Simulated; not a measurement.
Input:

LaAl2Si2:
```cif
data_Al2LaSi2
_chemical_formula_sum 'La1 Al2 Si2'
_space_group_name_H-M_alt 'P-3m1'
_space_group_IT_number 164
_space_group_name_Hall '-P 3 2"'
_cell_length_a 4.24780
_cell_length_b 4.24780
_cell_length_c 6.99372
_cell_angle_alpha 90.000
_cell_angle_beta 90.000
_cell_angle_gamma 120.000
loop_
_atom_site_label
_atom_site_type_symbol
_atom_site_symmetry_multiplicity
_atom_site_Wyckoff_symbol
_atom_site_fract_x
_atom_site_fract_y
_atom_site_fract_z
_atom_site_occupancy
La1 La 1 a 0.00000 0.00000 0.00000 1
Al1 Al 2 d 0.66667 0.33333 0.36296 1
Si1 Si 2 d 0.33333 0.66667 0.27306 1
```

This is the PBE-relaxed structure.

Q: All from plane-wave PAW PBE, unless another level is named. Estimate the electronic character.

A: metallic (no gap).

Q: Predict the formation energy from the elements (no fitted shifts).

A: -0.42 eV/atom.

Q: What about the density of states at the Fermi level?

A: 0.40 states/eV per atom (mean over ±0.08 eV).

The first step of the workflow began from a Materials Project structure, measured or hypothetical; the Crystallography Open Database copy checked does not list it. Its standing as an ambient phase is unchecked. The cell was relaxed with PBE under the symmetry of its start; its stability against distortions is not shown here. The references are the lowest solids computed at this level, not always the standard phases. Spin–orbit coupling is left out wherever it is not named.

Potentials: the earlier of the program's two PAW sets.
